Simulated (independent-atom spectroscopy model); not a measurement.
X-ray fluorescence of Th₂MnN₃

Material: Th₂MnN₃, density 10.662 g/cm³ (from a DFT-relaxed cell). Calculated with the Sherman equation for a thick sample under monochromatic light: primary fluorescence only, ideal detector. Only a fixed set of main lines is modelled (Kα, Kβ; from Sc Lℓ, Lη, Lα, Lβ1-4,6,15, Lγ1-3; from Gd Mα and Mβ, which are rough), and Siegbahn partners within 80 eV are merged at their weighted mean. Lines under 1 keV or 0.3 % are left out.

Conditions: 8.048 keV photons, incidence 60°, take-off 40° from the surface.

```tsv
energy (keV)	assignment	relative intensity	depth (μm)
2.996	Th Mα1,2	61.1	0.71
3.147	Th Mβ	44.3	0.77
5.895	Mn Kα1,2	100.0	0.84
6.490	Mn Kβ1,3	15.8	0.99
```

The depth is the 1/e sampling depth of each line in this geometry.

No peak is listed for N: its lines are not excited, lie outside the range or fall under the cut.
